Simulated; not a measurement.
An input (plane waves, PAW) for ThSi2 (AlB2-type structure) that has something wrong with it:

```yaml
crystal:
  lattice:
    - [4.067321535283, 2.886753276359e-11, 0.0]
    - [-2.033660767667, 3.5224037749, 0.0]
    - [0.0, 0.0, 4.1054997068]
  atoms:
    - { symbol: Th, position: [0.0, 0.0, 0.0] }
    - { symbol: Si, position: [0.3333333333333, 0.6666666666667, 0.5] }
    - { symbol: Si, position: [0.6666666666667, 0.3333333333333, 0.5] }
basis:
  ecutwfc: 420
  ecutrho_ratio: 4
kpoints:
  mp_grid: { grid: [10, 10, 8] }
hamiltonian:
  xc: lda
scf:
  occupations: { method: gaussian, width: 0.05 }
  max_iter: 5
output:
  forces: true
  stress: true
```

Launched as:
```sh
dft run input.yaml --threads 4 --pin off --max-ram 4096MiB --backend cpu --events-out ev --progress --plain --runs-dir out
```

Task: What is wrong with it?

Result: Too few SCF iterations. Against the sound input: scf.max_iter: 5.

What the program printed:

SCF trace (energy estimate counted from the last row):
```tsv
iteration	ΔE (eV)	density residual (eV)
1	-4.2e-03	1.06e-2
2	-1.2e-03	3.87e-3
3	-4.8e-04	1.73e-3
4	-5.0e-06	2.66e-5
5	0.000	1.65e-6
```

```
Error: did not converge after 5 iterations: dr2 = 1.65e-6 (threshold 1.00e-7), under the density mixer `msr1`, which `scf.mixing.algorithm: auto` chose by the deck's other keys (type `scf.mixing.algorithm: msr1` to keep it); raise `scf.max_iter`, which need not help a stalled SCF, or adjust the mixing (`scf.mixing`) or, under a smearing, its width (`scf.occupations.width`, in either direction: another width is another result); this SCF holds its density and magnetisation to the symmetry operations that it keeps, and cannot end on a state that breaks one of them: if the state sought breaks one, re-run with `crystal.symmetry.detect: false`, without `crystal.symmetry.time_reversal: true`, on a non-collinear deck whose state breaks time reversal, with `crystal.symmetry.time_reversal: false` beside it (there exact exchange or a DFT+U term alone can polarise the run; a magnetic state wants starting …
```

The run ended without convergence.  The run before the change (LDA, 420 eV, 10×10×8 mesh) gave:

| run | P (GPa) | gap on the mesh (eV) | cell moment (μB) | largest force component (eV/Å) |
| --- | --- | --- | --- | --- |
| sound | -0.1 | metal | – | 0.000 |

The start was a prototype's sites filled with these elements; the Crystallography Open Database holds the compound in this structure.

Time and hardware: of two timed runs behind this (inputs of 3 atoms; 1 unconverged or failed), the shorter lasted 2.4 s of wall time and the longer 14 s, on 4 threads (processor not recorded). The program was a development build.
